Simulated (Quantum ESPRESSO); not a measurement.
# Band energies of PbS

```
CELL_PARAMETERS angstrom
      2.08526     1.20392     3.40725
     -2.08526     1.20392     3.40725
      0.00000    -2.40785     3.40725
ATOMIC_POSITIONS crystal
  S  0.52486 0.52486 0.52486
  Pb 0.01953 0.01953 0.01953
```

PBE (Quantum ESPRESSO, PseudoDojo norm-conserving, 62 Ry, without SOC); path ΓLB1,BZΓX,QFP1Z,LP; energies in eV from the valence-band maximum.

| k (1/Å) | point | band 6 | band 7 | band 8 | band 9 | band 10 | band 11 | band 12 | band 13 |
|---|---|---|---|---|---|---|---|---|---|
| 0.00 | Γ | -13.76 | -6.02 | -2.27 | -2.27 | -2.26 | 5.20 | 5.23 | 5.23 |
| 0.23 |  | -13.62 | -6.50 | -2.23 | -2.22 | -1.90 | 3.97 | 4.43 | 4.43 |
| 0.58 |  | -13.00 | -8.05 | -2.03 | -2.02 | -0.87 | 1.65 | 2.67 | 2.67 |
| 0.81 |  | -12.55 | -8.84 | -1.89 | -1.89 | -0.23 | 0.60 | 2.01 | 2.01 |
| 0.92 | L | -12.48 | -8.96 | -1.87 | -1.87 | 0.00 | 0.32 | 1.92 | 1.92 |
| 1.14 |  | -12.39 | -8.83 | -2.70 | -2.24 | -0.75 | 1.00 | 2.41 | 3.05 |
| 1.35 |  | -12.18 | -8.48 | -3.82 | -3.42 | -1.06 | 1.66 | 3.72 | 4.26 |
| 1.68 | B1 | -11.98 | -8.02 | -4.56 | -4.56 | -1.07 | 2.17 | 4.65 | 4.65 |
| 1.68 | B | -11.98 | -8.02 | -4.56 | -4.56 | -1.07 | 2.17 | 4.65 | 4.65 |
| 1.78 |  | -12.01 | -8.09 | -4.49 | -4.40 | -1.07 | 2.10 | 4.57 | 4.63 |
| 2.11 |  | -12.30 | -8.67 | -3.29 | -2.79 | -0.98 | 1.36 | 3.04 | 3.75 |
| 2.43 | Z | -12.49 | -8.95 | -1.86 | -1.86 | -0.04 | 0.36 | 1.92 | 1.92 |
| 2.66 |  | -12.75 | -8.50 | -1.94 | -1.94 | -0.55 | 1.08 | 2.26 | 2.26 |
| 3.01 |  | -13.46 | -6.98 | -2.17 | -2.17 | -1.56 | 3.12 | 3.79 | 3.79 |
| 3.24 |  | -13.73 | -6.15 | -2.26 | -2.26 | -2.16 | 4.79 | 4.98 | 4.98 |
| 3.35 | Γ | -13.76 | -6.02 | -2.27 | -2.27 | -2.26 | 5.20 | 5.23 | 5.23 |
| 3.56 |  | -13.65 | -6.40 | -2.40 | -2.16 | -1.90 | 4.06 | 4.41 | 4.84 |
| 3.76 |  | -13.34 | -7.19 | -2.78 | -1.91 | -1.12 | 2.39 | 3.12 | 4.28 |
| 4.07 |  | -12.63 | -8.21 | -3.72 | -1.92 | -0.71 | 1.31 | 2.36 | 4.18 |
| 4.28 |  | -12.21 | -8.40 | -4.38 | -2.46 | -1.62 | 2.21 | 2.99 | 4.56 |
| 4.48 | X | -12.03 | -8.07 | -4.92 | -3.05 | -2.56 | 3.31 | 4.14 | 5.07 |
| 4.48 | Q | -12.03 | -8.07 | -4.92 | -3.05 | -2.56 | 3.31 | 4.14 | 5.07 |
| 4.86 | F | -12.02 | -7.25 | -5.34 | -3.56 | -3.56 | 3.76 | 5.62 | 5.73 |
| 5.11 |  | -12.01 | -7.70 | -5.16 | -3.33 | -3.05 | 3.74 | 4.88 | 5.35 |
| 5.23 | P1 | -12.03 | -8.06 | -4.92 | -3.05 | -2.56 | 3.30 | 4.14 | 5.07 |
| 5.42 |  | -12.15 | -8.40 | -4.30 | -2.70 | -1.99 | 2.55 | 3.39 | 4.56 |
| 5.61 |  | -12.34 | -8.74 | -3.17 | -2.27 | -1.19 | 1.48 | 2.57 | 3.54 |
| 5.89 | Z | -12.49 | -8.95 | -1.86 | -1.86 | -0.04 | 0.36 | 1.92 | 1.92 |
| 5.89 | L | -12.48 | -8.96 | -1.87 | -1.87 | 0.00 | 0.32 | 1.92 | 1.92 |
| 5.98 |  | -12.46 | -8.93 | -2.08 | -1.92 | -0.24 | 0.51 | 2.00 | 2.22 |
| 6.26 |  | -12.24 | -8.59 | -3.77 | -2.49 | -1.63 | 2.03 | 2.97 | 4.13 |
| 6.54 | P | -12.03 | -8.06 | -4.92 | -3.05 | -2.56 | 3.30 | 4.14 | 5.07 |

The PBE gap is direct, 0.32 eV at L.

Spin-orbit coupling is left out; with 6p states at a band edge it can lower the gap by many tenths of an eV, most of a small gap. So small a PBE gap in heavy elements may be inverted, where one-shot corrections to single bands mislead.

Geometry relaxed with PBEsol.

This is not the ordinary phase of the substance; no match was found in the copy of COD used, and its stability was not checked.
